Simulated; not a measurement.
Here is the system:

ZnO:
Space group F-43m (No. 216); a = b = c = 4.5700 Å, α = β = γ = 90.00°

```tsv
atom	site	symmetry	x	y	z
O	4c	-43m	0.2500	0.2500	0.2500
Zn	4a	-43m	0.0000	0.0000	0.0000
```
(The calculation used a cell of 2 atoms; values per cell refer to that cell.)

This is the HSE06-relaxed structure.

Question: All from HSE06 in a plane-wave PAW code, unless another level is named. Predict the band gap.

Answer: 2.38 eV (direct).

Question: What about the valence-band maximum?

Answer: at Γ.

The cell is a constructed one: a structure type filled with these elements; the Crystallography Open Database files this formula in space group No. 216, but the cells were not matched. It is not the phase usual at ambient conditions (space group No. 186). The cell was relaxed with HSE06 under the symmetry of its start; whether a distortion lowers the energy is not shown. The hybrid was solved on a coarse mesh, the path and, where they were found, the r²SCAN edge points; its band edges are the extreme levels among these.

Potentials: the later of the program's two PAW sets.
